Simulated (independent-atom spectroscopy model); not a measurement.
# Li₃Ag₂: X-ray fluorescence

Material: Li₃Ag₂, density 4.875 g/cm³ (from a DFT-relaxed cell). Calculated with the Sherman equation for a thick sample under monochromatic light: primary fluorescence only, ideal detector. Only a fixed set of main lines is modelled (Kα, Kβ; from Sc Lℓ, Lη, Lα, Lβ1-4,6,15, Lγ1-3; from Gd Mα and Mβ, which are rough), and Siegbahn partners within 80 eV are merged at their weighted mean. Lines under 1 keV or 0.3 % are left out.

Input settings:

```yaml
task: "xrf"
elements: ["Li", "Ag"]
counts: [3, 2]
density: 4.875   # g/cm^3
photon_energy: 17.479   # keV
incidence_angle: 45   # deg
take_off_angle: 45   # deg
```

Conditions: 17.479 keV photons, incidence 45°, take-off 45° from the surface.

```
energy (keV)  assignment  relative intensity  depth (μm)
       2.634       Ag Lℓ                 2.8         2.2
       2.806       Ag Lη                0.98         2.5
       2.984    Ag Lα1,2               100.0         2.9
       3.151      Ag Lβ1                43.8         3.3
       3.223    Ag Lβ3,4                24.9         3.5
       3.256      Ag Lβ6                0.87         3.6
       3.348   Ag Lβ2,15                12.0         3.8
       3.520      Ag Lγ1                 1.7         1.4
       3.747    Ag Lγ2,3                 1.5         1.2
```

The depth is the 1/e sampling depth of each line in this geometry.

No peak is listed for Li: its lines are not excited, lie outside the range or fall under the cut.
